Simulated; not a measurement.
Input, command and steps of a relaxation.

```yaml
crystal:
  lattice:
    - [0.0, 3.1939433404, 3.1939433404]
    - [3.1939433404, 0.0, 3.1939433404]
    - [3.1939433404, 3.1939433404, 0.0]
  atoms:
    - { symbol: Pd, position: [0.0, 0.0, 0.0] }
    - { symbol: Pt, position: [0.5, 0.5, 0.5] }
    - { symbol: Pt, position: [0.25, 0.25, 0.25] }
    - { symbol: Pt, position: [0.75, 0.75, 0.75] }
basis:
  ecutwfc: 420
kpoints:
  mp_grid: { grid: [6, 6, 6] }
hamiltonian:
  xc: pbe
scf:
  occupations: { method: gaussian, width: 0.1 }
  lower_state_search: "off"
output:
  forces: true
  stress: true
  eigenvalues: true
relax:
  adjacent_minimum: "off"
  f_tol: 0.04
  max_steps: 70
  cell: { stress_tol: 0.4 }
```

```bash
dft run input.yaml --threads 1 --pin off --max-ram 2560MiB --backend cpu --events-out ev --progress --plain --runs-dir out
```

Computed with an electronic-structure code, DFT PBE, scalar-relativistic, plane waves, PAW.

Of 5 frames 5 are shown, positions in Å and forces in eV/Å; the SCF threshold varies from step to step. Steps run on the plane waves of an earlier cell, with a Pulay correction in the pressure. The basis is chosen afresh for the last frame, the zero of the energies, and at times for earlier ones too; energy and pressure step there, also at an unchanged geometry. The mark taken_back stands on steps that the optimiser undid.

```xyz
4
Lattice="0.0000 3.1939 3.1939 3.1939 0.0000 3.1939 3.1939 3.1939 0.0000" Properties=species:S:1:pos:R:3:forces:R:3 pbc="T T T" step=1 free_energy_over_end_meV_per_atom=13.39 pressure_GPa=-7.18
Pd    0.0000    0.0000    0.0000    0.0000    0.0000    0.0000
Pt    3.1939    3.1939    3.1939    0.0000    0.0000    0.0000
Pt    1.5970    1.5970    1.5970    0.0000    0.0000    0.0000
Pt    4.7909    4.7909    4.7909    0.0000    0.0000    0.0000
4
Lattice="0.0000 3.0812 3.0812 3.0812 0.0000 3.0812 3.0812 3.0812 0.0000" Properties=species:S:1:pos:R:3:forces:R:3 pbc="T T T" step=2 free_energy_over_end_meV_per_atom=59.67 pressure_GPa=19.19 taken_back
Pd    0.0000    0.0000    0.0000    0.0000    0.0000    0.0000
Pt    3.0812    3.0812    3.0812    0.0000    0.0000    0.0000
Pt    1.5406    1.5406    1.5406    0.0000    0.0000    0.0000
Pt    4.6217    4.6217    4.6217    0.0000    0.0000    0.0000
4
Lattice="0.0000 3.1616 3.1616 3.1616 0.0000 3.1616 3.1616 3.1616 0.0000" Properties=species:S:1:pos:R:3:forces:R:3 pbc="T T T" step=3 free_energy_over_end_meV_per_atom=0.09 pressure_GPa=-1.19
Pd    0.0000    0.0000    0.0000    0.0000    0.0000    0.0000
Pt    3.1616    3.1616    3.1616    0.0000    0.0000    0.0000
Pt    1.5808    1.5808    1.5808    0.0000    0.0000    0.0000
Pt    4.7424    4.7424    4.7424    0.0000    0.0000    0.0000
4
Lattice="0.0000 3.1553 3.1553 3.1553 0.0000 3.1553 3.1553 3.1553 0.0000" Properties=species:S:1:pos:R:3:forces:R:3 pbc="T T T" step=4 free_energy_over_end_meV_per_atom=-0.27 pressure_GPa=0.10
Pd    0.0000    0.0000    0.0000    0.0000    0.0000    0.0000
Pt    3.1553    3.1553    3.1553    0.0000    0.0000    0.0000
Pt    1.5777    1.5777    1.5777    0.0000    0.0000    0.0000
Pt    4.7330    4.7330    4.7330    0.0000    0.0000    0.0000
4
Lattice="0.0000 3.1553 3.1553 3.1553 0.0000 3.1553 3.1553 3.1553 0.0000" Properties=species:S:1:pos:R:3:forces:R:3 pbc="T T T" step=5 free_energy_over_end_meV_per_atom=0.00 pressure_GPa=0.12
Pd    0.0000    0.0000    0.0000    0.0000    0.0000    0.0000
Pt    3.1553    3.1553    3.1553    0.0000    0.0000    0.0000
Pt    1.5777    1.5777    1.5777    0.0000    0.0000    0.0000
Pt    4.7330    4.7330    4.7330    0.0000    0.0000    0.0000
```

The start puts this composition into another compound's structure type, which needn't suit it. At the end the space group is Fm-3m (tolerance 0.05 Å).

It took 6.4 s on 1 thread of Intel(R) Xeon(R) 6975P-C (Granite Rapids) (shared host), peak memory 0.41 GiB.

The k mesh is coarse. Spin–orbit coupling is left out, which can shift energies with elements as heavy as these. Spin polarisation was left out, and a magnetic state may lie lower.